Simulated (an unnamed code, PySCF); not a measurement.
Question: A design asks for mean static polarisability 52 to 75 bohr³ (ωB97X/def2-TZVPD, PySCF); atomisation energy 300 to 410 kcal/mol (CCSD(T)/CBS(cc-pV(Q+d)Z,cc-pV(5+d)Z) + [CCSDT(Q) - CCSD(T)]/cc-pV(D+d)Z + core + X2C, the unnamed code); highest occupied level -15 to -9.7 eV (ωB97X/def2-TZVPD, PySCF). Which of the computed substances qualify?

Answer: One answer among several that fit: 

```
substance                      mean static polarisability  atomisation energy  highest occupied level                                                                                            conditions
-----------------------------  --------------------------  ------------------  ----------------------  ----------------------------------------------------------------------------------------------------
HCl3Si (SMILES Cl[SiH](Cl)Cl)                  65.8 bohr³      374.6 kcal/mol               -11.85 eV  gas phase, geometry B3LYP-D3(BJ)/def2-SVP; electronic, to ground-state atoms. No spin-orbit coupling
```

Stability and synthesis are not judged here.
